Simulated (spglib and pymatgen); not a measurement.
**NaCuO₂: one structure**

```
NaCuO2
1.0
    3.17398    -1.36817     0.00000
    3.17398     1.36817     0.00000
   -3.06663     0.00000     5.21663
Na Cu O
1 1 2
Direct
  0.00000   0.00000   0.50000
  0.00000   0.00000   0.00000
  0.56904   0.56904   0.22804
  0.43096   0.43096   0.77196
```

Question: Compute the reciprocal basis b1, b2, b3 (a_i·b_j = 2π δ_ij).

Answer: rows in 1/Å:
```
 0.9898  -2.2962   0.5819
 0.9898   2.2962   0.5819
 0.0000   0.0000   1.2045
```

Zone volume 5.475 Å⁻³.

Question: Reduce the Γ-centred 13×13×7 Monkhorst–Pack mesh by symmetry and time reversal: how many points are left?

Answer: 322 of 1183.

Structure: Materials Project mp-4541, relaxed with DFT. Worked out with spglib and pymatgen to 0.01 Å.
